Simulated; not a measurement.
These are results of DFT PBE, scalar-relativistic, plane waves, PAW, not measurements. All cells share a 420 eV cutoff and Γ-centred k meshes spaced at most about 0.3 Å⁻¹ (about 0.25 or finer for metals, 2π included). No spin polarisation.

Temperature and zero-point effects are left out.

**Question.** Order these relaxed structures of SrAgB by energy, lowest first, with the energy over the lowest of them.
1. Space group P4/mmm (No. 123), tetragonal, a = 3.286 Å, c = 5.957 Å. Around Sr lie 2 Ag at 2.98 Å, 4 Sr at 3.29 Å and 8 B at 3.78 Å; around Ag lie 4 B at 2.32 Å and 2 Sr at 2.98 Å; B has 4 Ag at 2.32 Å, 4 B at 3.29 Å and 8 Sr at 3.78 Å.
2. Space group Amm2 (No. 38), orthorhombic, a = 5.881 Å, b = 4.138 Å, c = 11.266 Å. Sr on its first site is surrounded by 4 Ag at 2.98–3.08 Å, 4 B at 3.24 Å, 1 Ag at 3.35 Å and 6 Sr at 4.14–4.17 Å; Sr on its second site is surrounded by 1 Ag at 3.01 Å, 4 B at 3.14 Å, 2 Ag at 3.34 Å, 2 B at 3.51 Å, 4 Ag at 3.80 Å and 6 Sr at 4.14–4.17 Å; Ag on its first site is surrounded by 4 B at 2.36 Å, 3 Sr at 2.98–3.01 Å and 2 Sr at 3.34 Å; B is surrounded by 1 B at 1.61 Å, 3 Ag at 2.35–2.36 Å, 4 Sr at 3.14–3.24 Å and 1 Sr at 3.51 Å; 1 more site not described.
3. Space group P-6m2 (No. 187), hexagonal, a = 4.018 Å, c = 4.517 Å. Sr is surrounded by 6 Ag at 3.24 Å, 6 B at 3.24 Å and 6 Sr at 4.02 Å; Ag has 3 B at 2.32 Å and 6 Sr at 3.24 Å; B has 3 Ag at 2.32 Å and 6 Sr at 3.24 Å.

**Answer.** 2 (0 meV/atom), 3 (228 meV/atom), 1 (804 meV/atom). Counting B atoms around Ag and Sr (those within 1.25 times the shortest such distance or 1.15 times the sum of covalent radii; a plus sign parts nearer from farther groups; the shortest distance is added where it exceeds 1.18 times the sum of covalent radii; a slash parts the counts of unlike sites): cell 2 has Sr 4/4+2, Ag 2/4; cell 3 has Sr 6, Ag 3; cell 1 has Sr 8 from 3.8 Å, Ag 4. Cell 2 holds B–B pairs (shortest 1.61 Å) (bonds between like non-metal atoms; other contacts aren't counted). Origin: cell 1 and cell 3, invented; cell 2, invented, then shaken at random and relaxed again. Shaken at random and relaxed again, cell 1 falls into cell 2, 0.80 eV/atom lower, so it is a saddle point or a shallow minimum. Even the lowest of the cells shown lies +0.13 eV/atom against the elements.

Cells without such a test can be saddle points. Some structure types and database cells were kept out of the candidates from the start, so a known form may be missing.
